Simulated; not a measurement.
Input file for the program:

Input:
```yaml
crystal:
  lattice:
    - [0.0, 2.82181, 2.82181]
    - [2.82181, 0.0, 2.82181]
    - [2.82181, 2.82181, 0.0]
  atoms:
    - { symbol: Ir, position: [0.0, 0.0, 0.0] }
    - { symbol: Ir, position: [0.25, 0.25, 0.25] }
kpoints:
  mp_grid: { grid: [10, 10, 10] }
basis: { xc_grid: 2 }
hamiltonian:
  xc: pbe
  pseudopotentials: { kind: paw }
scf:
  occupations: { method: gaussian, width: 0.1 }
relax:
  f_tol: 0.02
  max_steps: 150
  cell: {}
output: { eigenvalues: true }
```

Output (shortened):

```
Pseudopotential: Ir, paw, valence charge 17
Functional definition: PBE
Crystal: 2 atoms, lattice volume = 44.938 Å³
Basis set: ecut = 420 eV, 893 PW (Γ), exchange–correlation on 54×54×54 points (8 copies of the dense FFT grid, shifted against one another)
Bands: 21, of which v1, the nominal top of the filled ones, is band 17 counted from 1 (16 counted from 0)
Symmetry: 48 space group operations
Space group: Fd-3m (ITA 227), of the structure as read, at distance tolerance 3.6e-5 Å
k-points: 47 of 1000
SCF iter   1: F=—  HF=-23868.559239 eV  |F-HF|=—  |Δ(HF+E_count)|=         —  Δρ=9.89e-3  dr2=1.39e-2  ethr=1.77e-3  ⟨swp⟩=5.3  Hψ=4096  notcnv=0
preconditioner: auto → LDOS
SCF iter   2: F=—  HF=-23868.563253 eV  |F-HF|=—  |Δ(HF+E_count)|=   4.01e-3  Δρ=2.35e-3  dr2=1.58e-3  ethr=4.09e-5  ⟨swp⟩=2.1  Hψ=1844  notcnv=0  defer=5
SCF iter   3: F=—  HF=-23868.563036 eV  |F-HF|=—  |Δ(HF+E_count)|=   2.17e-4  Δρ=6.61e-4  dr2=1.88e-4  ethr=4.65e-6  ⟨swp⟩=2.0  Hψ=1754  notcnv=0  defer=5
SCF iter   4: F=—  HF=-23868.563000 eV  |F-HF|=—  |Δ(HF+E_count)|=   3.64e-5  Δρ=1.31e-4  dr2=6.81e-6  ethr=5.52e-7  ⟨swp⟩=2.0  Hψ=1398  notcnv=0  defer=5
SCF iter   5: F=—  HF=-23868.563004 eV  |F-HF|=—  |Δ(HF+E_count)|=   4.68e-6  Δρ=1.92e-5  dr2=1.34e-7  ethr=2.00e-8  ⟨swp⟩=2.0  Hψ=1435  notcnv=0  defer=5
SCF iter   6: F=-23868.563004 eV  HF=-23868.563004 eV  |F-HF|=4.40e-10  |Δ(HF+E_count)|=   1.78e-7  Δρ=1.49e-6  dr2=8.91e-10  ethr=2.94e-10  ⟨swp⟩=5.5  Hψ=3897  notcnv=0
SCF 1 converged in 6 iterations: F = -23868.563004 eV  dr2 = 8.91e-10
relax step   1: F+E_penalty+E_count = -23868.56300437 eV  Δ(F+E_penalty+E_count) = +0.000e0 eV  max|allowed force component| = 1.156e-18 eV/Å  Δτ_max = 0.0000 Å  P = -6.627 GPa  Ω = 44.938 Å³  (6 SCF iters, dr2 threshold 1.00e-7 eV, accepted)
Crystal: 2 atoms, lattice volume = 41.590 Å³
Basis set: ecut = 420 eV, 869 PW (Γ), exchange–correlation on 54×54×54 points (8 copies of the dense FFT grid, shifted against one another)
iter 1 solved again at ethr=7.35e-6 eV; its pass at ethr=3.10e-3 eV (dr2=2.50e-3 eV) is discarded
SCF iter   1: F=—  HF=-23868.565986 eV  |F-HF|=—  |Δ(HF+E_count)|=         —  Δρ=3.82e-3  dr2=2.79e-3  ethr=7.35e-6  ⟨swp⟩=2.3  Hψ=5839  notcnv=0
preconditioner: auto → Kerker (q_TF=auto, 2.638 Å⁻¹)
SCF iter   2: F=—  HF=-23868.566085 eV  |F-HF|=—  |Δ(HF+E_count)|=   9.90e-5  Δρ=2.27e-3  dr2=1.16e-3  ethr=7.35e-6  ⟨swp⟩=1.0  Hψ=987  notcnv=0
SCF iter   3: F=—  HF=-23868.566093 eV  |F-HF|=—  |Δ(HF+E_count)|=   8.08e-6  Δρ=3.06e-4  dr2=6.94e-5  ethr=3.41e-6  ⟨swp⟩=1.0  Hψ=987  notcnv=0
SCF iter   4: F=—  HF=-23868.566100 eV  |F-HF|=—  |Δ(HF+E_count)|=   6.26e-6  Δρ=1.24e-4  dr2=1.07e-5  ethr=2.04e-7  ⟨swp⟩=2.1  Hψ=1278  notcnv=0
SCF iter   5: F=—  HF=-23868.566102 eV  |F-HF|=—  |Δ(HF+E_count)|=   2.67e-6  Δρ=3.36e-5  dr2=4.38e-7  ethr=3.14e-8  ⟨swp⟩=2.0  Hψ=1372  notcnv=0
SCF iter   6: F=-23868.566103 eV  HF=-23868.566103 eV  |F-HF|=1.44e-8  |Δ(HF+E_count)|=   3.30e-7  Δρ=5.03e-6  dr2=8.37e-9  ethr=5.88e-10  ⟨swp⟩=4.6  Hψ=3608  notcnv=0
SCF 2 converged in 6 iterations: F = -23868.566103 eV  dr2 = 8.37e-9
relax step   2: F+E_penalty+E_count = -23868.56610260 eV  Δ(F+E_penalty+E_count) = -3.098e-3 eV  max|allowed force component| = 8.211e-17 eV/Å  Δτ_max = 0.0000 Å  P = +7.525 GPa  Ω = 41.590 Å³  energy of the carried Pulay correction = +1.103e-3 eV  (6 SCF …
Crystal: 2 atoms, lattice volume = 43.306 Å³
iter 1 solved again at ethr=2.39e-6 eV; its pass at ethr=3.10e-3 eV (dr2=8.13e-4 eV) is discarded
SCF iter   1: F=—  HF=-23868.601136 eV  |F-HF|=—  |Δ(HF+E_count)|=         —  Δρ=1.97e-3  dr2=7.98e-4  ethr=2.39e-6  ⟨swp⟩=2.6  Hψ=5779  notcnv=0
preconditioner: auto → LDOS
SCF iter   2: F=—  HF=-23868.601222 eV  |F-HF|=—  |Δ(HF+E_count)|=   8.68e-5  Δρ=4.88e-4  dr2=9.88e-5  ethr=2.35e-6  ⟨swp⟩=2.8  Hψ=1880  notcnv=0
SCF iter   3: F=—  HF=-23868.601209 eV  |F-HF|=—  |Δ(HF+E_count)|=   1.31e-5  Δρ=2.13e-4  dr2=1.41e-5  ethr=2.90e-7  ⟨swp⟩=2.0  Hψ=1690  notcnv=0
SCF iter   4: F=—  HF=-23868.601207 eV  |F-HF|=—  |Δ(HF+E_count)|=   2.26e-6  Δρ=5.33e-5  dr2=9.17e-7  ethr=4.14e-8  ⟨swp⟩=2.7  Hψ=1776  notcnv=0
SCF iter   5: F=-23868.601207 eV  HF=-23868.601207 eV  |F-HF|=2.50e-9  |Δ(HF+E_count)|=   2.27e-9  Δρ=1.54e-5  dr2=7.45e-8  ethr=5.88e-10  ⟨swp⟩=5.0  Hψ=3855  notcnv=0
SCF 3 converged in 5 iterations: F = -23868.601207 eV  dr2 = 7.45e-8
relax step   3: F+E_penalty+E_count = -23868.60120706 eV  Δ(F+E_penalty+E_count) = -3.510e-2 eV  max|allowed force component| = 8.674e-17 eV/Å  Δτ_max = 0.0000 Å  P = -0.541 GPa  Ω = 43.306 Å³  energy of the carried Pulay correction = +5.273e-4 eV  (5 SCF …
Crystal: 2 atoms, lattice volume = 43.176 Å³
iter 1 solved again at ethr=1.07e-8 eV; its pass at ethr=3.10e-3 eV (dr2=3.64e-6 eV) is discarded
SCF iter   1: F=—  HF=-23868.601465 eV  |F-HF|=—  |Δ(HF+E_count)|=         —  Δρ=1.40e-4  dr2=3.73e-6  ethr=1.07e-8  ⟨swp⟩=3.3  Hψ=5602  notcnv=0
preconditioner: auto → Kerker (q_TF=auto, 2.622 Å⁻¹)
SCF iter   2: F=—  HF=-23868.601467 eV  |F-HF|=—  |Δ(HF+E_count)|=   1.95e-6  Δρ=8.34e-5  dr2=1.52e-6  ethr=1.07e-8  ⟨swp⟩=1.0  Hψ=987  notcnv=0
iter 3 did not close the SCF: its close was put off for the readings that it lacked (scf_convergence_deferred on its scf_iter line)
SCF iter   3: F=-23868.601467 eV  HF=-23868.601467 eV  |F-HF|=1.57e-8  |Δ(HF+E_count)|=   5.73e-8  Δρ=9.67e-6  dr2=7.42e-8  ethr=4.48e-9  ⟨swp⟩=1.1  Hψ=1025  notcnv=0
iter 4 did not close the SCF: its close was put off for the readings that it lacked (scf_convergence_deferred on its scf_iter line)
SCF iter   4: F=-23868.601467 eV  HF=-23868.601467 eV  |F-HF|=1.54e-9  |Δ(HF+E_count)|=   2.27e-9  Δρ=3.53e-6  dr2=8.54e-9  ethr=2.18e-10  ⟨swp⟩=2.4  Hψ=1373  notcnv=0
iter 5 did not close the SCF: its close was put off for the readings that it lacked (scf_convergence_deferred on its scf_iter line)
SCF iter   5: F=-23868.601467 eV  HF=-23868.601467 eV  |F-HF|=3.71e-10  |Δ(HF+E_count)|=   2.96e-9  Δρ=9.16e-7  dr2=4.00e-10  ethr=2.51e-11  ⟨swp⟩=2.0  Hψ=1371  notcnv=0
SCF iter   6: F=-23868.601467 eV  HF=-23868.601467 eV  |F-HF|=1.82e-11  |Δ(HF+E_count)|=  4.58e-10  Δρ=1.56e-7  dr2=5.69e-12  ethr=1.18e-12  ⟨swp⟩=1.0  Hψ=2580  notcnv=0
SCF 4 converged in 6 iterations: F = -23868.601467 eV  dr2 = 5.69e-12
relax step   4: F+E_penalty+E_count = -23868.60146749 eV  Δ(F+E_penalty+E_count) = -2.604e-4 eV  max|allowed force component| = 8.558e-17 eV/Å  Δτ_max = 0.0000 Å  P = +0.004 GPa  Ω = 43.176 Å³  energy of the carried Pulay correction = +5.700e-4 eV  (6 SCF …
Crystal: 2 atoms, lattice volume = 43.176 Å³
iter 1 solved again at ethr=2.59e-7 eV; its pass at ethr=3.10e-3 eV (dr2=8.80e-5 eV) is discarded
SCF iter   1: F=—  HF=-23868.600771 eV  |F-HF|=—  |Δ(HF+E_count)|=         —  Δρ=1.19e-4  dr2=9.98e-7  ethr=2.59e-7  ⟨swp⟩=3.0  Hψ=6516  notcnv=0
preconditioner: auto → LDOS
SCF iter   2: F=—  HF=-23868.600770 eV  |F-HF|=—  |Δ(HF+E_count)|=   1.44e-6  Δρ=2.06e-5  dr2=9.76e-8  ethr=2.94e-9  ⟨swp⟩=2.0  Hψ=1787  notcnv=0
SCF iter   3: F=—  HF=-23868.600770 eV  |F-HF|=—  |Δ(HF+E_count)|=   3.54e-8  Δρ=5.76e-6  dr2=1.34e-8  ethr=2.87e-10  ⟨swp⟩=2.0  Hψ=1789  notcnv=0
SCF iter   4: F=—  HF=-23868.600770 eV  |F-HF|=—  |Δ(HF+E_count)|=   3.28e-9  Δρ=7.96e-7  dr2=2.76e-10  ethr=3.95e-11  ⟨swp⟩=2.3  Hψ=1554  notcnv=0
SCF iter   5: F=-23868.600770 eV  HF=-23868.600770 eV  |F-HF|=3.64e-12  |Δ(HF+E_count)|=  7.64e-11  Δρ=1.05e-7  dr2=6.83e-12  ethr=1.00e-12  ⟨swp⟩=6.1  Hψ=4442  notcnv=0
SCF 5 converged in 5 iterations: F = -23868.600770 eV  dr2 = 6.83e-12
relax step   5: F+E_penalty+E_count = -23868.60076964 eV  Δ(F+E_penalty+E_count) = +6.978e-4 eV  max|allowed force component| = 8.442e-17 eV/Å  Δτ_max = 0.0000 Å  P = +0.024 GPa  Ω = 43.176 Å³  stress off target by 2.37e-2 GPa  SCF on the basis re-selected at …
basis re-selected at this cell: Δ(F+E_penalty+E_count) = +6.978e-4 eV, ΔP = +0.020 GPa vs the last step
the relaxation is at rest under the 48 symmetry operations that the run kept from its start: a minimum is not shown …
SCF converged after 5 iterations
Stability not checked: this state was not tested for a lower state beside it, because too few of the mixer's solves of this state at the end of the SCF gave a …
Free energy (F): -23868.600770 eV
Harris-Foulkes:  -23868.600770 eV  (|F-HF|=3.64e-12)
Internal energy: -23868.586853 eV  (E = F + TS)
E sigma→0 (E₀):  -23868.593811 eV
Entropy (-TS):   -0.013917 eV (-6.958 meV/atom)
Fermi energy:    15.327333 eV
--- Per-component energies (eV) ---
  E_band       = -515.988416
  E_kinetic    = 1238.461717
  E_local      = -3658.327732  (includes V_loc(G=0)·N_el)
  E_nonlocal   = 148.613509
  E_hartree    = 1407.226906
  E_xc         = -531.676755
  E_vxc        = -594.330311  (∫ρ·V_xc dr)
  E_paw        = -18447.445391  (= ΣΔE_a)
  E_vpaw       = -464.859338  (= ΣTr[D̂ρ^β])
  E_aug_tail   = 0.000119  (compensation charges beyond the density's cutoff)
  E_ewald      = -4025.439225
  E_smearing   = -0.013917  (= −TS)
  E_closure    = 0.000000  (closes the sum)
  Σ components = -23868.600770   (vs F -23868.600770, Δ=0.00e0)
  [band-id]    e_kinetic+e_local+e_nonlocal+2·e_hartree+e_vxc+e_vpaw+e_augmentation_tail = -515.988225   (vs E_band -515.988416, Δ=1.91e-4)
--- Forces (eV/Å), atoms counted from 1 ---
  atom   1  Ir     0.00000000     0.00000000     0.00000000
  atom   2  Ir     0.00000000     0.00000000     0.00000000
  max |Σ_I F_I| component: 2.31e-18 eV/Å
--- Stress (GPa, compression-positive) ---
        0.023675       0.000000       0.000000
        0.000000       0.023675       0.000000
        0.000000       0.000000       0.023675
  P = ⅓ Tr σ = 0.0237 GPa (0.237 kbar)
--- Band table (eV; the first three rows and the last of 47) ---
  k-point 0: bands = ["-77.6291", "-77.4251", "-34.7476", "-34.7476", "-34.7476", "-34.0750", "-34.0750", "-34.0750", "7.3251", "10.2651", "10.2651", "10.6547", "10.6547", "10.6547", "13.5705", "13.5705", "13.5705", "16.0861", "16.0861", "25.9772", "26.1318"]
  k-point 1: bands = ["-77.6254", "-77.4288", "-34.7546", "-34.7546", "-34.7450", "-34.0784", "-34.0678", "-34.0678", "7.4970", "10.1497", "10.1497", "10.6345", "10.8320", "10.8320", "13.4291", "13.5475", "13.5475", "16.0758", "16.0758", "24.9826", "25.8834"]
  k-point 2: bands = ["-77.6149", "-77.4393", "-34.7721", "-34.7721", "-34.7380", "-34.0872", "-34.0496", "-34.0496", "7.9777", "10.0503", "10.0503", "10.5853", "11.0522", "11.0522", "13.1140", "13.5563", "13.5563", "16.0256", "16.0256", "22.4135", "25.4013"]
  k-point 46: bands = ["-77.5273", "-77.5273", "-34.8822", "-34.8822", "-34.4158", "-34.4158", "-33.9371", "-33.9371", "9.5739", "9.5739", "10.5868", "10.5868", "12.0289", "12.0289", "12.4897", "12.4897", "16.2790", "16.2790", "16.9387", "16.9387", "18.3510"]
--- Relaxed structure (4 steps of the walk, 4 accepted, 1 SCFs on fresh bases) ---
  F+E_penalty+E_count = -23868.60076964 eV   max|allowed force component| = 8.442e-17 eV/Å   (the final SCF, on the basis selected at the relaxed cell)
  cell:  # Å, volume = 43.1759 Å³
    - [0.0, 2.784434886741644, 2.784434886741644]
    - [2.784434886741644, 0.0, 2.784434886741644]
    - [2.784434886741644, 2.784434886741644, 0.0]
  atoms:
    - { symbol: Ir, position: [2.3386691213306712e-51, 0.0, 0.0] }
    - { symbol: Ir, position: [0.25, 0.25, 0.25] }
```

Cost: very roughly 17 core-seconds on shared cores.

The start of the workflow was typed in or built on a structure type; neither database checked (COD, Materials Project) lists it. It is not the phase usual at ambient conditions (space group No. 225). Symmetry was held in the PBE relaxation; whether a distortion lowers the energy is not shown. The run is not spin-polarised. Scalar-relativistic: spin–orbit coupling is off unless named, which matters more the heavier the elements.

Potentials: the later of the program's two PAW sets.

The program is a plane-wave DFT code.
